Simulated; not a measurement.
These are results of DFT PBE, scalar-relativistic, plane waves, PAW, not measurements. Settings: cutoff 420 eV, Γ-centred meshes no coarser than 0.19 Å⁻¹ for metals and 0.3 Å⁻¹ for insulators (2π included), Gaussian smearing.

These are static lattice energies at zero pressure. Larger cells and other orderings weren't all tried, so the list isn't exhaustive. For metals, differences of a few meV/atom aren't resolved. No run is spin-polarised.

4 distinct structures were compared, and 2 of them are shown here.

Problem. Order these relaxed structures of Ni₂N by energy, lowest first, with the energy over the lowest of them.
A.

Space group P4_2/mnm (No. 136). a = 4.560 Å, b = 4.560 Å, c = 2.837 Å, α = 90.00°, β = 90.00°, γ = 90.00°
| atom | site | symmetry | x | y | z |
| --- | --- | --- | --- | --- | --- |
| Ni | 4f | m.2m | 0.2946 | 0.2946 | 0.0000 |
| N | 2a | m.mm | 0.0000 | 0.0000 | 0.0000 |

B.

Space group I4/mmm (No. 139). a = 2.520 Å, b = 2.520 Å, c = 8.610 Å, α = 90.00°, β = 90.00°, γ = 90.00°
| atom | site | symmetry | x | y | z |
| --- | --- | --- | --- | --- | --- |
| Ni | 4e | 4mm | 0.5000 | 0.5000 | 0.1388 |
| N | 2a | 4/mmm | 0.0000 | 0.0000 | 0.0000 |

Solution. A (0 meV/atom), B (433 meV/atom).

Wall times, where recorded: PBE relaxation (2 atoms), 25 s; PBE cell relaxation (5 runs), 26 s to 2.3 min each. They ran on one thread of various Arm Neoverse and Intel Xeon processors (where recorded). Each time covers all that its run computed. Some hosts were shared, so the times are rough. The program was a development build.
